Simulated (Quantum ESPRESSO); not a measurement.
KCaCl3, space group Pm-3m (No. 221):

```
CELL_PARAMETERS angstrom
      5.39352     0.00000     0.00000
      0.00000     5.39352     0.00000
      0.00000     0.00000     5.39352
ATOMIC_POSITIONS crystal
  K  0.00000 0.00000 0.00000
  Ca 0.50000 0.50000 0.50000
  Cl 0.00000 0.50000 0.50000
  Cl 0.50000 0.00000 0.50000
  Cl 0.50000 0.50000 0.00000
```
The cell comes from the Materials Project (a computed structure). It is KCaCl3 in Pm-3m; whether this form has been observed was not checked. Stability against distortions was not tested.

```csv
site,Wyckoff letter,site symmetry
K,a,m-3m
Ca,b,m-3m
Cl,c,4/mmm
```

Cores are frozen. Against all-electron runs on small test molecules, this scheme's |Vzz| missed by −3 to −9 % on Cl.

Question: Where does symmetry force the field gradient to vanish or to be axial, and what does the PAW reconstruction of the field gradient on a scalar-relativistic PBE ground state (a modified build of Quantum ESPRESSO, JTH datasets) give?

Answer: 
```csv
site,by symmetry,Vzz (a.u.),η_Q
K,vanishes (cubic site),0,–
Ca,vanishes (cubic site),0,–
Cl,"axial, η = 0 (an axis of order 3 or more)",0.338,0.00
```
